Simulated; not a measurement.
WO3:
```xyz
4
Lattice="3.8261 0.0000 0.0000 0.0000 3.8261 0.0000 0.0000 0.0000 3.8261" Properties=species:S:1:pos:R:3 pbc="T T T"
W      0.0000     0.0000     0.0000
O      0.0000     0.0000     1.9131
O      1.9131     0.0000     0.0000
O      0.0000     1.9131     0.0000
```

The unnamed program at the PBE level (PAW) gives a gap of 0.63 eV without spin–orbit coupling, maximum on the R–M line, 3 % of the way from R, minimum at Γ.

### Question
What happens when spin–orbit coupling is switched on?

### Answer
The gap decreases by 0.20 eV, to 0.43 eV; maximum at R, minimum at Γ.

### Question
Give the electron effective mass with spin–orbit coupling, band 1 of 2 at the edge.

### Answer
0.44 along [100], 0.30 along [110], 0.24 along [111] (mₑ).

### Question
Give the electron effective mass with spin–orbit coupling, band 2 of 2 at the edge.

### Answer
0.15 along [100], 0.17 along [110], 0.20 along [111] (mₑ).

### Question
Give the Z2 indices of the occupied bands with spin–orbit coupling.

### Answer
0;(000).

Space group Pm-3m (ReO3 type). The first step of the workflow began from a Materials Project structure, measured or hypothetical; the Crystallography Open Database copy checked does not list it. COD files the formula under space group No. 2, 14, 62, 129, 130, 191, so this cell is another polymorph or a model. Its standing as an ambient phase is unchecked. The cell was relaxed with PBE under the symmetry of its start. At this level the phase is dynamically unstable (imaginary phonons). No spin polarisation was allowed. No Hubbard U is applied.

Potentials: the later of the program's two PAW sets.
